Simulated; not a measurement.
An unnamed-code run. Input:

Unnamed-code input:
```yaml
crystal:
  lattice:
    - [2.7000001774, 0.0, 0.0]
    - [-1.3500000887, 2.3382687439, 0.0]
    - [0.0, 0.0, 4.2768]
  atoms:
    - { symbol: Ru, position: [0.3333333333, 0.6666666667, 0.75] }
    - { symbol: Ru, position: [0.6666666667, 0.3333333333, 0.25] }
kpoints:
  mp_grid: { grid: [14, 14, 8] }
basis: { xc_grid: 2 }
hamiltonian:
  xc: pbe
  pseudopotentials: { paw: { folder: ./paw }, kind: paw }
scf:
  occupations: { method: gaussian, width: 0.1 }
relax:
  f_tol: 0.02
  max_steps: 150
  cell: {}
output: { eigenvalues: true }
```

Output (shortened):

```
Relaxation: its limit of steps is 150 (relax.max_steps)
Pseudopotentials: kind: paw
Pseudopotential: Ru, paw, valence charge 16
Functional definition: PBE
Crystal: 2 atoms, lattice volume = 27.001 Å³
Basis set: ecut = 420 eV, 537 PW (Γ), exchange–correlation on 40×40×60 points (8 copies of the dense FFT grid, shifted against one another)
Bands: 20, of which v1, the nominal top of the filled ones, is band 16 counted from 1 (15 counted from 0)
Symmetry: 24 space group operations
Space group: P63/mmc (ITA 194), of the structure as read, at distance tolerance 3.0e-5 Å
k-points: 120 of 1568
Initial density: superposition of atomic densities (chi_scale 0.1, normalization cell)
Initial wavefunctions: pseudopotential atomic-orbital guess
Eigensolver: davidson
Functional: x = pbe(κ = 0.804, μ = 0.2195149727645171), c = pbe(β = 0.06672455060314922)
all-band conjugate gradients solve this SCF's bands
SCF 1 converged in 6 iterations: F = -11757.456129 eV  dr2 = 6.27e-8
relax step   1: F+E_penalty+E_count = -11757.45612918 eV  Δ(F+E_penalty+E_count) = +0.000e0 eV  max|allowed force component| = 1.735e-17 eV/Å  Δτ_max = 0.0000 Å  P = +6.396 GPa  Ω = 27.001 Å³  (6 SCF iters, dr2 threshold 1.00e-7 eV, accepted)
density extrapolation: transplant  |δρ|_rms = 6.518e-2 e/Å³  SAD shift = 6.294e-2 e/Å³
Crystal: 2 atoms, lattice volume = 28.109 Å³
Basis set: ecut = 420 eV, 561 PW (Γ), exchange–correlation on 40×40×60 points (8 copies of the dense FFT grid, shifted against one another)
Initial density: handed on by an earlier stage of this run
Initial wavefunctions: those handed on with the density
SCF 2 converged in 6 iterations: F = -11757.453815 eV  dr2 = 6.42e-11
relax step   2: F+E_penalty+E_count = -11757.45381495 eV  Δ(F+E_penalty+E_count) = +2.314e-3 eV  max|allowed force component| = 7.980e-17 eV/Å  Δτ_max = 0.0000 Å  P = -6.091 GPa  Ω = 28.109 Å³  energy of the carried Pulay correction = -1.660e-3 eV  (6 SCF …
density extrapolation: transplant  |δρ|_rms = 6.328e-2 e/Å³  SAD shift = 3.167e-2 e/Å³
Crystal: 2 atoms, lattice volume = 27.542 Å³
SCF 3 converged in 6 iterations: F = -11757.466298 eV  dr2 = 7.36e-12
relax step   3: F+E_penalty+E_count = -11757.46629775 eV  Δ(F+E_penalty+E_count) = -1.017e-2 eV  max|allowed force component| = 3.469e-17 eV/Å  Δτ_max = 0.0000 Å  P = -0.076 GPa  Ω = 27.542 Å³  energy of the carried Pulay correction = -8.192e-4 eV  (6 SCF iters, accepted)
density extrapolation: transplant  |δρ|_rms = 6.426e-2 e/Å³  SAD shift = 3.662e-4 e/Å³
Crystal: 2 atoms, lattice volume = 27.536 Å³
SCF 4 converged in 6 iterations: F = -11757.466309 eV  dr2 = 2.31e-15
relax step   4: F+E_penalty+E_count = -11757.46630909 eV  Δ(F+E_penalty+E_count) = -1.133e-5 eV  max|allowed force component| = 9.946e-17 eV/Å  Δτ_max = 0.0000 Å  P = -0.003 GPa  Ω = 27.536 Å³  energy of the carried Pulay correction = -8.095e-4 eV  (6 SCF …
Crystal: 2 atoms, lattice volume = 27.536 Å³
Initial wavefunctions: pseudopotential atomic-orbital guess (no wavefunctions were taken with the density)
SCF 5 converged in 8 iterations: F = -11757.467164 eV  dr2 = 8.37e-18
relax step   5: F+E_penalty+E_count = -11757.46716367 eV  Δ(F+E_penalty+E_count) = -8.546e-4 eV  max|allowed force component| = 1.110e-16 eV/Å  Δτ_max = 0.0000 Å  P = +0.018 GPa  Ω = 27.536 Å³  stress off target by 2.33e-2 GPa  SCF on the basis re-selected at …
SCF converged after 8 iterations
Stability not checked: this state was not tested for a lower state beside it, because too few of the mixer's solves of this state at the end of the SCF gave a …
Free energy (F): -11757.467164 eV
Harris-Foulkes:  -11757.467164 eV  (|F-HF|=3.64e-12)
Internal energy: -11757.456231 eV  (E = F + TS)
E sigma→0 (E₀):  -11757.461697 eV
Entropy (-TS):   -0.010933 eV (-5.466 meV/atom)
Fermi energy:    22.917657 eV
--- Per-component energies (eV) ---
  E_band       = -123.948691
  E_kinetic    = 919.521649
  E_local      = -2568.842972  (includes V_loc(G=0)·N_el)
  E_nonlocal   = 824.823612
  E_hartree    = 851.095236
  E_xc         = -339.884750
  E_vxc        = -429.811043  (∫ρ·V_xc dr)
  E_paw        = -7002.854162  (= ΣΔE_a)
  E_vpaw       = -571.831668  (= ΣTr[D̂ρ^β])
  E_aug_tail   = 0.001258  (compensation charges beyond the density's cutoff)
  E_ewald      = -4441.316102
  E_smearing   = -0.010933  (= −TS)
  E_closure    = 0.000000  (closes the sum)
  Σ components = -11757.467164   (vs F -11757.467164, Δ=0.00e0)
--- Forces (eV/Å), atoms counted from 1 ---
  atom   1  Ru     0.00000000     0.00000000     0.00000000
  atom   2  Ru     0.00000000     0.00000000     0.00000000
  max |Σ_I F_I| component: 9.25e-18 eV/Å
--- Stress (GPa, compression-positive) ---
        0.023331       0.000000       0.000000
        0.000000       0.023331       0.000000
        0.000000       0.000000       0.006176
  P = ⅓ Tr σ = 0.0176 GPa (0.176 kbar)
  The stress holds the Pulay correction. Without it, at fixed plane waves, as pw.x and ABINIT print it: P = -0.2146 GPa
  The stress includes an estimate of the error left by incomplete SCF convergence (largest component 0.0000 GPa).
--- Band table (eV; the first three rows and the last of 120) ---
  k-point 0: bands = ["-50.1860", "-49.9893", "-20.6529", "-19.7552", "-19.7552", "-19.5887", "-19.5887", "-19.5487", "15.0205", "16.8273", "20.3792", "20.3792", "20.5858", "21.0544", "21.0544", "21.5318", "21.5318", "24.0825", "24.0825", "24.2408"]
  k-point 1: bands = ["-50.1786", "-49.9969", "-20.6127", "-19.7489", "-19.7489", "-19.5951", "-19.5951", "-19.5928", "15.1938", "16.8842", "20.2764", "20.2764", "20.4996", "20.9517", "20.9517", "21.7704", "21.7704", "23.6665", "24.0920", "24.0920"]
  k-point 2: bands = ["-50.1576", "-50.0185", "-20.4974", "-19.7310", "-19.7310", "-19.7171", "-19.6133", "-19.6133", "15.6818", "17.0242", "20.1361", "20.1361", "20.2873", "20.7033", "20.7033", "22.2968", "22.2968", "22.3996", "24.0543", "24.0543"]
  k-point 119: bands = ["-49.9779", "-49.9779", "-20.4263", "-20.4263", "-20.1422", "-20.1422", "-19.7372", "-19.7372", "18.1920", "18.1920", "18.9823", "18.9823", "20.2497", "20.2497", "21.8191", "21.8191", "24.1520", "24.1520", "30.7683", "30.7683"]
  band table: 20 of 20 bands, residual norms ≤ 1.0e-3 eV
--- Relaxed structure (4 steps of the walk, 3 accepted, 1 SCFs on fresh bases) ---
  F+E_penalty+E_count = -11757.46716367 eV   max|allowed force component| = 1.110e-16 eV/Å   (the final SCF, on the basis selected at the relaxed cell)
to start a new deck from the relaxed geometry:
  cell:  # Å, volume = 27.5359 Å³
    - [2.7220716972813337, 0.0, 0.0]
    - [-1.3610358486406668, 2.357383240768259, 0.0]
    - [0.0, 0.0, 4.2911029386077475]
  atoms:
    - { symbol: Ru, position: [0.3333333333333333, 0.6666666666666666, 0.7500000000000001] }
    - { symbol: Ru, position: [0.6666666666666666, 0.3333333333333333, 0.25000000000000006] }
```

Cost: about 18 core-seconds (a rough figure) on shared cores.

Space group P6_3/mmc (hcp (Mg type)). The cell was relaxed with PBE under the symmetry of its start. No spin polarisation was allowed. Spin–orbit coupling is left out wherever it is not named.

Potentials: the earlier of the program's two PAW sets.

The unnamed code is a plane-wave DFT program.
